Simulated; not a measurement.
BaZrS3 in space group Pnma (No. 62; Ba on 4c, Zr on 4b, S on 4c, S on 8d), r²SCAN (plane waves, PAW). The conduction-band minimum lies at Γ, with 1 equivalent valley. Second derivatives d²E/dk² of the lowest band at one valley (eV·Å²), along Cartesian directions:

```json
[
 {"direction": "[100]", "d²E/dk²": "20.40"},
 {"direction": "[010]", "d²E/dk²": "33.17"},
 {"direction": "[001]", "d²E/dk²": "17.22"},
 {"direction": "[110]", "d²E/dk²": "26.77"},
 {"direction": "[101]", "d²E/dk²": "18.55"},
 {"direction": "[011]", "d²E/dk²": "25.18"}
]
```

Problem. Find the principal effective masses, the density-of-states mass and the conductivity mass.

Solution. Off-diagonal terms follow from H_xy = H[110] − (H_xx + H_yy)/2, and m*/mₑ = 7.620 eV·Å² over each eigenvalue: 0.23, 0.37, 0.44. One valley's DOS mass (m₁m₂m₃)^(1/3) = 0.34, conductivity mass 3/(Σ 1/mᵢ) = 0.32 mₑ.

Problem. What effective density of states Nc follows at 300 K for parabolic valleys?

Solution. Nc = 2.509e19 × 1 × (0.34)^(3/2) ≈ 5.0e18 cm⁻³.

The cell was relaxed with r²SCAN under the symmetry of its start. The run is not spin-polarised. Scalar-relativistic: spin–orbit coupling is off unless named, which matters more the heavier the elements.

Potentials: the later of the program's two PAW sets.

Edges and masses are those of Kohn–Sham bands, whose gap is no quasiparticle gap.
